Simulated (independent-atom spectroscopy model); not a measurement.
Calculated: angle-resolved photoelectron peak ratio of a uniform film on a substrate, with effective attenuation lengths from TPP-2M inelastic mean free paths (nominal band gaps) corrected for elastic scattering by the single-scattering albedo, Dirac-Hartree-Slater cross sections, magic-angle geometry in the dipole approximation. Angles are from the surface normal. Film ZnO (5.37 g/cm³) on SrTiO₃ (5.12 g/cm³), photon energy 1486.7 eV, peaks Zn 2p3/2 (film) and Ti 2p3/2 (substrate).

Attenuation lengths: 0.896 nm for the film peak in the film, 1.71 nm for the substrate peak in the film and 1.69 nm in the substrate.

Task: The model is R = R∞·[1 − exp(−d/(L_f cos θ))]/exp(−d/(L_s cos θ)), with L_f and L_s the lengths of the film and substrate peaks in the film, and R∞ = 4.651 the ratio of the two bulk signals. How thick is the film?

```tsv
emission angle (°)	film/substrate ratio
0	4.26
10	4.33
20	4.56
30	4.99
40	5.72
45	6.27
50	7.01
55	8.03
```

Result: d = 0.78 nm. At normal emission 1 − exp(−d/L_f) = 0.581 and exp(−d/L_s) = 0.634, which gives R ≈ 4.26.
